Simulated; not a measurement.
According to r²SCAN (plane waves, PAW), ZnGeN2 in the orthorhombic phase (Pna2_1; Zn on 4a, Ge on 4a, N on 4a, N on 4a) relaxes to a = 5.447 Å, b = 6.425 Å, c = 5.188 Å. Zn has 4 nearest neighbours from 2.03 Å (tetrahedral); Ge has 4 nearest neighbours from 1.85 Å (tetrahedral); N on 4a has 4 nearest neighbours from 1.86 Å (tetrahedral). Against the elements it lies at -0.33 eV/atom, with no fitted shifts.

The Kohn–Sham gap is 2.29 eV (direct). The valence maximum lies at Γ and the conduction minimum at Γ.

Symmetry was held in the r²SCAN relaxation. The references are the lowest solids computed at this level, not always the standard phases (solids in place of the gases). Spin–orbit coupling is left out wherever it is not named.

Potentials: the earlier of the program's two PAW sets.
